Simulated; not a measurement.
Sb$_{2}$Ru, relaxation

input.yaml:

```yaml
crystal:
  lattice:
    - [5.734306, 0.0, 0.0]
    - [0.0, 6.602369, 0.0]
    - [0.0, 0.0, 3.217303]
  atoms:
    - { symbol: Ru, position: [0.0, 0.0, 0.0], spin: 2, spin_axis: [0.0, 0.0, 1.0] }
    - { symbol: Ru, position: [0.5, 0.5, 0.5], spin: 2, spin_axis: [0.0, 0.0, 1.0] }
    - { symbol: Sb, position: [0.1617, 0.3727, 0.0] }
    - { symbol: Sb, position: [0.8383, 0.6273, 0.0] }
    - { symbol: Sb, position: [0.6617, 0.1273, 0.5] }
    - { symbol: Sb, position: [0.3383, 0.8727, 0.5] }
  symmetry: { tolerance: 0.0003 }
kpoints:
  mp_grid: { grid: [3, 3, 6], shift: [0, 0, 0] }
magnetization:
  noncollinear: true
  spin_orbit: true
scf:
  occupations: { method: cold, width: 0.1768 }
  lower_state_search: "off"
hamiltonian:
  pseudopotentials: { kind: paw_fr }
  xc: r2scan
basis:
  ecutwfc: 500
  fft_grid_basis: typed
relax:
  max_steps: 40
  cell: { p_target: 20.0 }
output:
  forces: true
  stress: true
  eigenvalues: true
  bader: true
  populations: true
  elf: true
  write_potential: true
  volumetric_format: npy
  dos:
    e_range: [-12, 8]
    de: 0.05
    projected: { site_lists: { Ru: [Ru], Sb: [Sb] } }
    method: { smearing: { sigma: 0.1, scheme: gaussian } }
checkpoint:
  read: saved_state
```

Launch command:

```bash
dft run input.yaml --threads 2 --pin off --max-ram 2560MiB --backend cpu --events-out ev --progress --plain --runs-dir out
```

Origin of the cell: a known structure type with other elements, at an estimated volume, so it need not be a known compound.

The saved state is a converged single point of the same cell.

Output (shortened):

```
Pseudopotentials: kind: paw_fr
Pseudopotential: Ru, paw_fr, valence charge 16, recommended cutoff 500 eV (meta_gga), Ru.paw#standard-fr
Pseudopotential: Sb, paw_fr, valence charge 15, recommended cutoff 500 eV (meta_gga), Sb.paw#standard-fr
Functional definition: r2SCAN
  exchange = r2scan_x(k0 = k0, k1 = k1, a1 = a1)
  correlation = r2scan_c
Crystal: 6 atoms, lattice volume = 121.807 Å³
Basis set: ecut = 500 eV, 3063 PW (Γ), exchange–correlation on 180×200×96 points (64 copies of the dense FFT grid, shifted against one another)
Bands: 112, of which v1, the nominal top of the filled ones, is band 92 counted from 1 (91 counted from 0)
Symmetry: 4 space group operations + 4 with time reversal
Magnetic group: BNS 58.397 (UNI 495), of the structure as read, at distance tolerance 1.5e-3 Å
[… 10 lines left out …]
Starting moments: Σ|m| = 4 μB on 2 of 6 sites; this step starts from the density that it was given
Functional: x = r2scan, c = r2scan; τ floored in thin density (d = 2e-4 eV/Å³)
SCF iter   1: F=—  HF=-37721.923452 eV  Δρ=8.35e-3  dr2=6.55e-3  dr2_τ=3.00e-2  dr2_m=3.15e-5  |M|=1.54e-4 ∫|m|=7.82e-3 μB
SCF iter   2: F=—  HF=-37721.995988 eV  S|Δr|=   6.64e-3  Δρ=6.00e-3  dr2=3.46e-3  dr2_τ=1.71e-3  dr2_m=9.48e-7  |M|=1.42e-4 ∫|m|=4.51e-3 μB  κ⁻¹=1.0e0(r=1)
SCF iter   3: F=—  HF=-37722.022182 eV  S|Δr|=   1.99e-2  Δρ=1.33e-3  dr2=8.15e-4  dr2_τ=1.15e-4  dr2_m=2.24e-7  |M|=1.07e-4 ∫|m|=3.03e-3 μB  κ⁻¹=1.1e-1(r=2)
SCF iter   4: F=—  HF=-37722.025252 eV  S|Δr|=   2.03e-3  Δρ=6.29e-4  dr2=3.77e-4  dr2_τ=3.14e-5  dr2_m=8.16e-8  |M|=7.61e-5 ∫|m|=2.16e-3 μB  κ⁻¹=4.1e-3(r=3)
SCF iter   5: F=—  HF=-37722.030309 eV  S|Δr|=   7.28e-3  Δρ=1.54e-4  dr2=1.67e-5  dr2_τ=1.02e-5  dr2_m=3.68e-8  |M|=5.42e-5 ∫|m|=1.58e-3 μB  κ⁻¹=6.0e-5(r=4)
SCF iter   6: F=—  HF=-37722.029774 eV  S|Δr|=   7.15e-4  Δρ=4.88e-5  dr2=2.81e-6  dr2_τ=1.16e-7  dr2_m=1.80e-8  |M|=4.00e-5 ∫|m|=1.17e-3 μB  κ⁻¹=2.9e-5(r=5)
[… 3 lines left out …]
SCF iter  10: F=-37722.029999 eV  HF=-37722.029999 eV  S|Δr|=   9.09e-6  Δρ=3.89e-6  dr2=1.83e-8  dr2_τ=7.79e-9  dr2_m=1.65e-10  |M|=5.36e-7 ∫|m|=1.24e-5 μB  κ⁻¹=1.2e-2(r=3)
SCF iter  11: F=—  HF=-37722.151844 eV  Δρ=1.57e-4  dr2=3.16e-5  dr2_τ=6.05e-7  dr2_m=3.11e-11  |M|=5.66e-7 ∫|m|=4.80e-5 μB
SCF iter  12: F=—  HF=-37722.151842 eV  S|Δr|=   1.01e-7  Δρ=6.37e-5  dr2=1.41e-6  dr2_τ=2.86e-7  dr2_m=3.75e-11  |M|=4.39e-7 ∫|m|=3.95e-5 μB  κ⁻¹=1.0e0(r=1)
SCF iter  13: F=—  HF=-37722.151842 eV  S|Δr|=  8.70e-10  Δρ=4.65e-5  dr2=7.78e-7  dr2_τ=2.26e-8  dr2_m=3.60e-11  |M|=3.46e-7 ∫|m|=3.24e-5 μB  κ⁻¹=6.6e-3(r=2)
SCF iter  14: F=—  HF=-37722.151842 eV  S|Δr|=   3.30e-9  Δρ=1.76e-5  dr2=1.43e-7  dr2_τ=1.03e-9  dr2_m=2.27e-11  |M|=1.69e-7 ∫|m|=1.79e-5 μB  κ⁻¹=3.6e-3(r=3)
SCF iter  15: F=-37722.151842 eV  HF=-37722.151842 eV  S|Δr|=   1.68e-9  Δρ=5.81e-6  dr2=2.28e-8  dr2_τ=7.11e-10  dr2_m=1.10e-11  |M|=5.67e-8 ∫|m|=7.98e-6 μB
relax step   1: F+E_penalty+E_count = -37722.151844 eV  Δ(F+E_penalty+E_count) = +0.000e0 eV  max|allowed force component| = 3.050e0 eV/Å  Δτ_max = 0.0000 Å  P = +11.220 GPa  Ω = 121.807 Å³ […]
relax step   2: F+E_penalty+E_count = -37722.165762 eV  Δ(F+E_penalty+E_count) = -1.392e-2 eV  max|allowed force component| = 8.891e-1 eV/Å  Δτ_max = 0.1918 Å  P = +26.107 GPa  Ω = 112.093 Å³ […]
WARN: on these k-points the computed levels leave a gap of 0.4036 eV at the electron count, 2.3 widths of the cold smearing (0.1768 eV); against the step filling of these same bands (every le […]
relax step   3: F+E_penalty+E_count = -37722.731269 eV  Δ(F+E_penalty+E_count) = -5.655e-1 eV  max|allowed force component| = 2.481e-1 eV/Å  Δτ_max = 0.0393 Å  P = +18.673 GPa  Ω = 115.257 Å³ […]
relax step   4: F+E_penalty+E_count = -37722.628600 eV  Δ(F+E_penalty+E_count) = +1.027e-1 eV  max|allowed force component| = 2.558e-2 eV/Å  Δτ_max = 0.0192 Å  P = +19.932 GPa  Ω = 114.311 Å³ […]
relax step   5: F+E_penalty+E_count = -37722.629540 eV  Δ(F+E_penalty+E_count) = -9.401e-4 eV  max|allowed force component| = 2.947e-2 eV/Å  Δτ_max = 0.0103 Å  P = +20.017 GPa  Ω = 114.325 Å³ […]
relax step   6: F+E_penalty+E_count = -37722.644677 eV  Δ(F+E_penalty+E_count) = -1.608e-2 eV  max|allowed force component| = 1.381e-2 eV/Å  Δτ_max = 0.0052 Å  P = +19.917 GPa  Ω = 114.417 Å³ […]
relax step   7: F+E_penalty+E_count = -37722.639542 eV  Δ(F+E_penalty+E_count) = +5.135e-3 eV  max|allowed force component| = 5.918e-4 eV/Å  Δτ_max = 0.0009 Å  P = +19.998 GPa  Ω = 114.375 Å³ […]
relax step   8: F+E_penalty+E_count = -37722.638077 eV  Δ(F+E_penalty+E_count) = +1.465e-3 eV  max|allowed force component| = 4.735e-4 eV/Å  Δτ_max = 0.0000 Å  P = +19.990 GPa  Ω = 114.375 Å³  stress off target by 1.76e-2 GPa […]
the starting moments were not kept: the SCF closed with an absolute magnetisation of 5.1e-10 μB, where they sum to 4 μB in size (2 sites). That is at most 0.1 of that sum. Measured as dr2_m m […]
SCF 8 converged in 18 iterations: F = -37722.638076 eV  dr2 = 3.86e-11
basis re-selected at this cell: Δ(F+E_penalty+E_count) = +1.465e-3 eV, ΔP = -0.008 GPa vs the last step (what re-selecting the basis moved, of the pressure what is left beyond the Pulay corre […]
SCF converged after 18 iterations
Stability not checked: this state was not tested for a lower state beside it, because cold or Methfessel-Paxton smearing, or corrected tetrahedra, fill the levels in a way that the test cannot read (fill_not_monotonic; […]
Magnetization: |M| = 0.0000 μB,  M = (-0.0000, -0.0000, -0.0000) μB
Absolute magnetization: 0.0000 μB (∫|m|, with the PAW one-centre terms)
  site 0: m = (-0.0000, -0.0000, -0.0000) μB, |m| = 0.0000 μB  (R = 1.05 Å)
  site 1: m = (+0.0000, +0.0000, -0.0000) μB, |m| = 0.0000 μB  (R = 1.05 Å)
  site 2: m = (-0.0000, -0.0000, +0.0000) μB, |m| = 0.0000 μB  (R = 1.05 Å)
  site 3: m = (+0.0000, +0.0000, +0.0000) μB, |m| = 0.0000 μB  (R = 1.05 Å)
  site 4: m = (+0.0000, +0.0000, +0.0000) μB, |m| = 0.0000 μB  (R = 1.05 Å)
  site 5: m = (-0.0000, -0.0000, +0.0000) μB, |m| = 0.0000 μB  (R = 1.05 Å)
Free energy (F): -37722.638076 eV
F+E_penalty+E_count: -37722.638077 eV  (lagrangian_ev)
Harris-Foulkes:  -37722.638076 eV  (|F-HF|=7.28e-12)
Internal energy: -37722.638076 eV  (E = F + TS)
E sigma→0 (E₀):  -37722.638076 eV
Fermi energy:    16.608768 eV
Smearing:        width narrowed from 0.1768 eV (input) to 0.0613 eV after iteration 9, whose occupations did not sum to the number of electrons (Fermi level in a gap)
--- Per-component energies (eV) ---
  E_band       = -648.655013
  E_kinetic    = 1881.404873
  E_local      = -8491.034684  (includes V_loc(G=0)·N_el)
  E_nonlocal   = 2152.206140
  E_hartree    = 3603.098784
  E_xc         = -888.083143
  E_vxc        = -958.742713  (∫ρ·V_xc dr)
  E_paw        = -25321.999325  (= ΣΔE_a)
  E_vpaw       = -2504.221967  (= ΣTr[D̂ρ^β])
  E_aug_tail   = 0.000174  (compensation charges beyond the density's cutoff)
  E_vtau       = 65.535963  (kinetic-family band-sum trace: ∫τ·v_τ [+ j·A + Jᵃ·Aᵃ] dr)
  E_ewald      = -10659.680361
  E_core_change = 1.449465  (= ΣΔE_core)
  E_smearing   = 0.000000  (= −TS)
  E_count      = -0.000001  (occupations off the electron count; not in F)
  Σ components = -37722.638076   (vs F -37722.638076, Δ=0.00e0)
--- Forces (eV/Å), atoms counted from 1 ---
  atom   1  Ru     0.000000     0.000000     0.000000
  atom   2  Ru     0.000000     0.000000     0.000000
  atom   3  Sb     0.000474    -0.000051     0.000000
  atom   4  Sb    -0.000474     0.000051     0.000000
  atom   5  Sb     0.000474     0.000051     0.000000
  atom   6  Sb    -0.000474    -0.000051     0.000000
  max |Σ_I F_I| component: 2.78e-17 eV/Å
--- Stress (GPa, compression-positive) ---
       19.991224       0.000000       0.000000
       -0.000000      19.995180       0.000000
        0.000000       0.000000      19.982403
  P = ⅓ Tr σ = 19.9896 GPa (199.896 kbar)
--- Relaxed structure (7 steps of the walk, 6 accepted, 1 SCFs on fresh bases) ---
  F+E_penalty+E_count = -37722.638077 eV   max|allowed force component| = 4.735e-4 eV/Å   (the final SCF, on the basis selected at the relaxed cell)
  beside F it holds: electron-count term
  cell:  # Å, volume = 114.3749 Å³
    - [5.795614, 0.0, 0.0]
    - [0.0, 6.481375, 0.0]
    - [0.0, 0.0, 3.044837]
  atoms:
    - { symbol: Ru, position: [5.073e-19, -7.745e-19, 0.0] }
    - { symbol: Ru, position: [0.5, 0.5, 0.500000] }
    - { symbol: Sb, position: [0.178596, 0.357897, 0.0] }
    - { symbol: Sb, position: [0.821404, 0.642103, 0.0] }
    - { symbol: Sb, position: [0.678596, 0.142103, 0.500000] }
    - { symbol: Sb, position: [0.321404, 0.857897, 0.500000] }
--- Löwdin populations: 6 sites ---
  site symbol       q [e]
     0     Ru     16.2328
     1     Ru     16.2328
     2     Sb     14.7806
     3     Sb     14.7806
     4     Sb     14.7806
     5     Sb     14.7806
  spilling = 0.004481 (of n_electrons = 92.000000)
--- Bader charges: 6 sites ---
  site symbol  charge [e]  shift [e]  m_x [muB]  m_y [muB]  m_z [muB]
     0     Ru     -0.5047     0.0011     0.0000     0.0000     0.0000
     1     Ru     -0.5048     0.0011     0.0000     0.0000     0.0000
     2     Sb      0.2524     0.0006     0.0000     0.0000     0.0000
     3     Sb      0.2524     0.0006     0.0000     0.0000     0.0000
     4     Sb      0.2524     0.0006     0.0000     0.0000     0.0000
     5     Sb      0.2524     0.0006     0.0000     0.0000     0.0000
  estimated error of the sums over rays = 4.3e-4 e
```

Before:

Space group Pnnm (No. 58); the run's cell has a = 5.734 Å, b = 6.602 Å, c = 3.217 Å, α = 90.00°, β = 90.00°, γ = 90.00°. Shortest distances: Sb–Sb 2.50 Å, Ru–Sb 2.63 Å, Ru–Ru 3.22 Å.

The relaxed structure.

Space group Pnnm (No. 58); the run's cell has a = 5.796 Å, b = 6.481 Å, c = 3.045 Å, α = 90.00°, β = 90.00°, γ = 90.00°. Shortest distances: Ru–Sb 2.54 Å, Sb–Sb 2.77 Å, Ru–Ru 3.04 Å.

* Enthalpy lowered by: 235.7 meV/atom
* Volume change: -6.10 %
* Final pressure: 19.99 GPa
* Relaxation steps listed: 8

Caveats: a starting moment was lost; the relaxation held the start's symmetry, so the end may be a saddle point; wide smearing.

It ran for 2900 s of wall time on 2 CPU thread(s) of a shared host, from a saved density.
